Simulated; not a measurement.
Ba$_{2}$HfO$_{4}$:
```cif
data_Ba4Hf2O8
_chemical_formula_sum 'Ba4 Hf2 O8'
_space_group_name_H-M_alt 'I4/mmm'
_space_group_IT_number 139
_space_group_name_Hall '-I 4 2'
_cell_length_a 4.16686
_cell_length_b 4.16686
_cell_length_c 13.43443
_cell_angle_alpha 90.000
_cell_angle_beta 90.000
_cell_angle_gamma 90.000
loop_
_atom_site_label
_atom_site_type_symbol
_atom_site_symmetry_multiplicity
_atom_site_Wyckoff_symbol
_atom_site_fract_x
_atom_site_fract_y
_atom_site_fract_z
_atom_site_occupancy
Ba1 Ba 4 e 0.00000 0.00000 0.35237 1
Hf1 Hf 2 a 0.00000 0.00000 0.00000 1
O1 O 4 c 0.00000 0.50000 0.00000 1
O2 O 4 e 0.00000 0.00000 0.15637 1
```
(The calculation used a cell of 7 atoms; values per cell refer to that cell.)

Relaxed at zero pressure with plane-wave PAW HSE06.

Q: The volume is lowered by 6 % and shape and atoms relax at that volume. What pressure results, and how do the axes share the change?

A: 8.6 GPa; a -1.9 %, b -1.9 %, c -2.2 %; the energy rises by 25 meV/atom.

Q: The gap sampled on the k-mesh is 4.88 eV before. And after?

A: 4.83 eV.

Q: Give the new structure.

A: 
Space group I4/mmm (No. 139); a = b = 4.0861 Å, c = 13.1327 Å, α = β = γ = 90.00°

| atom | site | symmetry | x | y | z |
|---|---|---|---|---|---|
| Ba | 4e | 4mm | 0.0000 | 0.0000 | 0.3516 |
| Hf | 2a | 4/mmm | 0.0000 | 0.0000 | 0.0000 |
| O | 4c | mmm. | 0.0000 | 0.5000 | 0.0000 |
| O | 4e | 4mm | 0.0000 | 0.0000 | 0.1586 |

The phase is kept; no other phase was compared at this pressure.

The first step of the workflow began from a Materials Project structure, measured or hypothetical; the Crystallography Open Database copy checked does not list it. Whether it is the stable phase at ambient conditions was not checked. The HSE06 relaxation kept the symmetry of its start; its stability against distortions is not shown here. The run is not spin-polarised. Spin–orbit coupling is left out wherever it is not named.

Potentials: the later of the program's two PAW sets.
